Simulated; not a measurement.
hypothetical Sc (diamond)

```
Sc
1.0
    0.00000     3.24968     3.24968
    3.24968     0.00000     3.24968
    3.24968     3.24968     0.00000
Sc
2
Cartesian
  1.62484   1.62484   1.62484
  0.00000   0.00000   0.00000
```

Two coordinates are scanned: the volume, and the ratio of the stretch along z (the conventional c axis) to the stretch across it. Atoms keep their fractional coordinates.

Level of theory: PBE (plane waves to 420 eV, PAW, scalar-relativistic). k mesh 12×12×12 (Γ-centred), Fermi-Dirac smearing 0.05 eV. Stress and pressure are positive under compression. With partly filled bands, the response to shear is sensitive to the k mesh, so small differences along c/a are uncertain. Sc is run without spin polarisation. Sc was placed on the diamond prototype; in this space group it isn't among the measured cells at hand, so it is a hypothetical phase, unless it forms under other conditions; the measured ambient cells at hand have space group No. 194. Sc was relaxed with its symmetry unable to fall.

At one point of the scan the stress tensor (GPa) is:

```
   -0.2      0.0      0.0
    0.0     -0.2      0.0
    0.0      0.0      1.5
```

Which point is it?
(A) V/V₀ = 0.960, (c/a)/(c/a)₀ = 1.027
(B) V/V₀ = 1.040, (c/a)/(c/a)₀ = 1.053
(C) V/V₀ = 0.987, (c/a)/(c/a)₀ = 1.080
(D) V/V₀ = 1.040, (c/a)/(c/a)₀ = 1.080

A, V/V₀ = 0.960, (c/a)/(c/a)₀ = 1.027

(A scan under strain: stresses follow from slopes of the energy per volume, elastic moduli from its curvatures.)
